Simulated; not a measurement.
The relaxed structure here is a generated cell of WSe2: the first start was made by placing the elements on the sites of a structure type, and the end was not matched to a known phase here, so it may be hypothetical. Known forms of WSe2 include space group No. 194.

The end point of a relaxation of WSe$_{2}$. Space group I4₁/amd (No. 141), as at the start. Level of theory: PBE (plane waves to 420 eV, PAW, scalar-relativistic).

```cif
data_Se4W2
_chemical_formula_sum 'Se4 W2'
_space_group_name_H-M_alt 'P 1'
_space_group_IT_number 1
_cell_length_a 5.96844
_cell_length_b 5.96844
_cell_length_c 5.96844
_cell_angle_alpha 129.994
_cell_angle_beta 129.994
_cell_angle_gamma 73.416
loop_
_space_group_symop_operation_xyz
  'x, y, z'
loop_
_atom_site_label
_atom_site_type_symbol
_atom_site_fract_x
_atom_site_fract_y
_atom_site_fract_z
_atom_site_occupancy
Se1 Se 0.27002 0.27002 0.00000 1
Se2 Se 0.47998 0.97998 0.50000 1
Se3 Se 0.72998 0.72998 0.00000 1
Se4 Se 0.02002 0.52002 0.50000 1
W1 W 0.75000 0.25000 0.50000 1
W2 W 0.00000 0.00000 0.00000 1
```

| Property | Result |
|---|---|
| Volume per atom | 20.30 Å³ |
| Band gap | no gap (metallic) |
| Density of states at the Fermi level | about 0.70 states/eV/atom (0.05 eV Fermi–Dirac broadening, 13×13×13 k-mesh) |
| Shortest distances | Se–W 2.53 Å; Se–Se 3.23 Å; W–W 3.48 Å |
| k-mesh | 13×13×13 |

Band energies at high-symmetry points (eV from the Fermi level; labels of this space group; no spin-orbit coupling), from −5 eV up to 3.1 eV:

```
point                                                                                                             energies
-----  -------------------------------------------------------------------------------------------------------------------
Γ       -4.82 -4.82 -4.52 -4.50 -2.87 -2.87 -2.39 -1.10 -1.10 -0.72 -0.43 -0.25 -0.23 -0.23 -0.09 0.74 0.91 0.91 1.99 2.65
X                                                        -4.14 -4.14 -3.32 -3.32 -1.15 -1.15 0.20 0.20 1.10 1.10 1.43 1.43
P                                                        -4.68 -4.68 -2.73 -2.73 -1.25 -1.25 0.51 0.51 0.72 0.72 1.64 1.64
N                                      -4.49 -4.04 -3.94 -3.53 -3.18 -1.34 -1.28 -1.14 -0.10 0.21 0.28 0.94 1.02 1.03 1.62
M      -4.80 -4.80 -3.07 -3.07 -2.97 -2.97 -2.51 -2.51 -1.63 -1.63 -1.63 -1.63 -1.61 -1.61 -0.04 -0.04 1.41 1.41 1.74 1.74
S                                -4.89 -4.22 -3.94 -3.79 -2.44 -2.41 -2.38 -2.11 -1.73 -0.30 0.24 0.26 0.41 0.88 1.37 1.81
S0                               -4.89 -4.22 -3.94 -3.79 -2.44 -2.41 -2.38 -2.11 -1.73 -0.30 0.24 0.26 0.41 0.88 1.37 1.81
R                                                      -4.00 -4.00 -3.34 -3.34 -1.43 -1.43 -0.20 -0.20 0.79 0.79 1.33 1.33
```

The run was made without spin polarisation, so magnetic states were not tried.

The run could not lose the symmetry of its start: the end is stationary, and may be a saddle point rather than a minimum.
